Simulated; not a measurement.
## Calculated with an electronic-structure code: SrInSiH, relaxation

Input:

```yaml
crystal:
  lattice:
    - [2.07783695, 3.73077184, -0.01389908]
    - [-2.24505841, 3.82731646, -0.04567212]
    - [0.03795063, -0.04108148, 5.20869971]
  atoms:
    - { symbol: Sr, position: [0.995357, 0.00902, 0.984896] }
    - { symbol: In, position: [0.668753, 0.674582, 0.537278] }
    - { symbol: H, position: [0.677526, 0.674722, 0.902272] }
    - { symbol: Si, position: [0.329315, 0.334707, 0.449101] }
kpoints:
  mp_grid: { grid: [5, 5, 4], shift: [0.5, 0.5, 0.5] }
magnetization:
  noncollinear: true
  spin_orbit: true
scf:
  occupations: { method: fermi_dirac }
  lower_state_search: "off"
hamiltonian:
  pseudopotentials: { kind: paw_fr }
  xc: lda
basis:
  ecutwfc: 420
  fft_grid_basis: typed
relax:
  max_steps: 40
  cell: { p_target: 0.0 }
output:
  forces: true
  stress: true
  eigenvalues: true
  bader: true
  populations: true
  elf: true
  write_potential: true
  volumetric_format: npy
  dos:
    e_range: [-12, 8]
    de: 0.05
    projected: { site_lists: { H: [H], In: [In], Si: [Si], Sr: [Sr] } }
    method: { smearing: { sigma: 0.1, scheme: gaussian } }
  write_density: true
checkpoint:
  read: saved_state
```

Launch command:

```bash
dft run input.yaml --threads 2 --pin off --max-ram 2560MiB --backend cpu --events-out ev --progress --plain --runs-dir out
```

Origin of the cell: a known structure type with other elements, at an estimated volume, so it need not be a known compound.

The smearing width isn't typed, so it takes its default of 0.1 eV.

The saved state is a converged single point of the same cell.

Steps («new basis» is an SCF on plane waves selected anew at the same cell):

```json
{"step": "1", "ΔF (meV/atom)": "0.0", "max force component (eV/Å)": "0.561", "P (GPa)": "-1.37", "volume (Å³)": "85.04", "SCF iterations": "5", "step was": "accepted"}
{"step": "2", "ΔF (meV/atom)": "-38.5", "max force component (eV/Å)": "0.446", "P (GPa)": "0.17", "volume (Å³)": "80.56", "SCF iterations": "6", "step was": "accepted"}
{"step": "3", "ΔF (meV/atom)": "-40.8", "max force component (eV/Å)": "0.289", "P (GPa)": "1.04", "volume (Å³)": "77.98", "SCF iterations": "6", "step was": "accepted"}
{"step": "4", "ΔF (meV/atom)": "-45.8", "max force component (eV/Å)": "0.119", "P (GPa)": "1.03", "volume (Å³)": "77.16", "SCF iterations": "5", "step was": "accepted"}
{"step": "5", "ΔF (meV/atom)": "-48.9", "max force component (eV/Å)": "0.074", "P (GPa)": "-0.03", "volume (Å³)": "79.31", "SCF iterations": "5", "step was": "accepted"}
{"step": "6", "ΔF (meV/atom)": "-49.2", "max force component (eV/Å)": "0.024", "P (GPa)": "0.01", "volume (Å³)": "79.35", "SCF iterations": "5", "step was": "accepted"}
{"step": "7", "ΔF (meV/atom)": "-49.3", "max force component (eV/Å)": "0.003", "P (GPa)": "0.01", "volume (Å³)": "79.41", "SCF iterations": "5", "step was": "accepted"}
{"step": "8", "ΔF (meV/atom)": "-49.0", "max force component (eV/Å)": "0.003", "P (GPa)": "0.00", "volume (Å³)": "79.41", "SCF iterations": "5", "step was": "new basis"}
```

Before:

Space group P1 (No. 1); the run's cell has a = 4.270 Å, b = 4.437 Å, c = 5.209 Å, α = 91.19°, β = 90.38°, γ = 59.51°. Shortest distances: H–In 1.90 Å, In–Si 2.47 Å, H–Sr 2.50 Å, H–Si 3.36 Å, In–Sr 3.39 Å, Si–Sr 3.44 Å.

After:

Space group Cm (No. 8); the run's cell has a = 4.319 Å, b = 4.320 Å, c = 4.904 Å, α = 89.90°, β = 89.89°, γ = 60.23°. Shortest distances: H–In 1.94 Å, H–Sr 2.52 Å, In–Si 2.57 Å, Si–Sr 3.21 Å, In–Sr 3.37 Å, H–Si 3.43 Å.

```yaml
crystal:
  lattice:
    - [2.16649, 3.73592, 0.00421]
    - [-2.16777, 3.73617, 0.00488]
    - [0.00130, 0.00432, 4.90415]
  atoms:
    - { symbol: Sr, position: [0.00146, 0.00707, 0.99739] }
    - { symbol: In, position: [0.66752, 0.67306, 0.53518] }
    - { symbol: H, position: [0.66793, 0.67340, 0.92984] }
    - { symbol: Si, position: [0.33404, 0.33950, 0.41114] }
```

| Property | Result |
| --- | --- |
| Free energy lowered by | 49.0 meV/atom |
| Volume change | -6.62 % |
| Final pressure | 0.00 GPa |
| Relaxation steps listed | 8 |
| Formation energy (elements under the same functional, gases as molecules, uncorrected) | -0.415 eV/atom |
| Gap on the mesh | 0.66 eV |

The run took 6.6 min on 2 threads of Arm Neoverse N1, with other jobs on the host, peak memory 0.77 GiB, from a saved density.
